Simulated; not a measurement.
## Bi2Se3 — Bi-209 NMR of the central transition

Cell: an entry of the Crystallography Open Database (COD), its atoms then relaxed with PBE in this cell.

```cif
data_structure
_symmetry_space_group_name_H-M 'P 1'
_symmetry_Int_Tables_number 1
_cell_length_a 9.8405
_cell_length_b 9.8405
_cell_length_c 9.8405
_cell_angle_alpha 24.304
_cell_angle_beta 24.304
_cell_angle_gamma 24.304
_cell_volume 141.89
loop_
_atom_site_label
_atom_site_type_symbol
_atom_site_fract_x
_atom_site_fract_y
_atom_site_fract_z
_atom_site_occupancy
Bi1 Bi 0.40061 0.40061 0.40061 1
Bi2 Bi 0.59939 0.59939 0.59939 1
Se3 Se 0.00000 0.00000 0.00000 1
Se4 Se 0.21113 0.21113 0.21113 1
Se5 Se 0.78887 0.78887 0.78887 1
```

Sites (sets of like atoms) are named by element and the number of their first atom in this list.

Method: Kohn–Sham DFT, PBE, plane waves and PAW (field gradients read without the response of the frozen cores, which leaves them typically 4 to 6 % off), scalar-relativistic, 420 eV cutoff, Γ-centred 8×8×8 k-points, Fermi–Dirac smearing 0.02 eV.

Bi-209 has I = 9/2 and Q = -516.0 mb (Pyykkö 2018); at 35.2 T its Larmor frequency is ν₀ = 245.1 MHz (from the bare nuclear moment; shielding lowers the observed one by a per cent or two). Only the quadrupole interaction is simulated: positions count from each site's isotropic chemical shift, and J coupling is left out, as are shift anisotropy and dipolar coupling, which fast spinning averages.

(1) Simulate the second-order pattern (fast magic-angle spinning, Gaussian broadening 0.04 kHz) of site Bi (6 Se at 2.86–3.07 Å).

## Answers

(1) The calculation gives C_Q = -7.72 MHz and η = 0.00, so ν_Q = 0.322 MHz and the centre of gravity lies at -1.38 ppm (-0.338 kHz).

```tsv
offset (kHz)	height
-0.8738	0
-0.8393	4
-0.8048	6
-0.7704	6
-0.7359	6
-0.7014	7
-0.6669	7
-0.6325	7
-0.5980	8
-0.5635	15
-0.5290	71
-0.4945	76
-0.4601	54
-0.4256	47
-0.3911	44
-0.3566	43
-0.3222	43
-0.2877	45
-0.2532	48
-0.2187	54
-0.1843	66
-0.1498	100
-0.1153	78
-0.0808	6
```

An axis of threefold or higher order runs through Bi, so V_zz lies along it and η is zero.

Spin–orbit coupling is left out, which by the program's warning shifts gradients at and beside heavy atoms such as Bi by some per cent, and by up to a factor of two. Newer work puts Q(²⁰⁹Bi) near −420 mb, which would lower these couplings by about a fifth. With a gap of 0.2 eV on this mesh, small gradients can still move by 0.1 × 10²¹ V/m² or more as the k-mesh gets denser.

The relaxation (3 steps) took 28 s of wall time (28 s of CPU time) and 0.7 GiB at its peak, on 1 thread of AMD EPYC 9R14 (Zen 4) (x86_64; 16 cores open to the job, memory cap 3.0 GiB, no GPU), a shared host with a load of 0.2 a core.
